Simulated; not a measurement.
Data:

TiSiO:
```cif
data_O2Si2Ti2
_chemical_formula_sum 'Ti2 Si2 O2'
_space_group_name_H-M_alt 'P 1'
_space_group_IT_number 1
_cell_length_a 3.18609
_cell_length_b 3.18609
_cell_length_c 6.78620
_cell_angle_alpha 90.000
_cell_angle_beta 90.000
_cell_angle_gamma 90.000
loop_
_space_group_symop_operation_xyz
  'x, y, z'
loop_
_atom_site_label
_atom_site_type_symbol
_atom_site_fract_x
_atom_site_fract_y
_atom_site_fract_z
_atom_site_occupancy
Ti1 Ti 0.00000 0.50000 0.68451 1
Ti2 Ti 0.50000 0.00000 0.31549 1
Si1 Si 0.00000 0.00000 0.00000 1
Si2 Si 0.50000 0.50000 0.00000 1
O1 O 0.50000 0.00000 0.61013 1
O2 O 0.00000 0.50000 0.38987 1
```

This is the PBEsol-relaxed structure.

Task: All from the unnamed program at the PBEsol level (PAW), unless another level is named. Predict the highest zone-centre frequency.

Result: 598 cm^-1.

Task: What about the bulk modulus (Birch–Murnaghan fit)?

Result: 176 GPa.

Space group P4/nmm. The start of the workflow was typed in or built on a structure type; neither database checked (COD, Materials Project) lists it. Its standing as an ambient phase is unchecked. Symmetry was held in the PBEsol relaxation; its stability against distortions is not shown here. The workflow began spin-polarised and lost its moments. As this level gives no gap, phonon frequencies hold no LO–TO term and depend on the k-mesh and smearing (Fermi–Dirac, 0.1 eV here).

Potentials: the earlier of the program's two PAW sets. The files were generated under PBE; for other functionals the program regenerates the frozen cores, and for LDA and PBEsol the local potential too.
